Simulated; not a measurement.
WN (space group P-6m2)

```
WN
1.0
    2.82902     0.00000     0.00000
   -1.41451     2.45001     0.00000
    0.00000     0.00000     2.85511
N W
1 1
Cartesian
  0.00000   0.00000   0.00000
  0.00000   1.63334   1.42755
```

These are LDA (plane waves to 420 eV, PAW, scalar-relativistic) values and carry that method's errors. DFPT wavenumbers on a 20×20×16 k mesh, in cm⁻¹ and rounded to 5; i marks imaginary ones, q is in fractions of the reciprocal vectors of the cell shown, and the three acoustic modes at Γ are left out. Spin-orbit coupling is left out, though W is heavy. The PAW data are the program's earlier set. WN is run without spin polarisation. WN was relaxed with its symmetry unable to fall.

Question: Does any mode at Γ, M = (0.5, 0.0, 0.0), A = (0.0, 0.0, 0.5), L = (0.5, 0.0, 0.5) come out imaginary?

Answer: No imaginary mode at these points (lowest 75 cm⁻¹ at L = (0.5, 0.0, 0.5)); other wave vectors were not tested.

Question: List the wavenumbers at Γ, M = (0.5, 0.0, 0.0), A = (0.0, 0.0, 0.5), L = (0.5, 0.0, 0.5), with degeneracies.

Answer: 
```csv
q,wavenumbers (cm⁻¹)
Γ,"465 (×2), 500"
"M = (0.5, 0.0, 0.0)","90, 100, 115, 265, 440, 585"
"A = (0.0, 0.0, 0.5)","100 (×2), 220, 430 (×2), 460"
"L = (0.5, 0.0, 0.5)","75, 140, 175, 405, 490, 510"
```
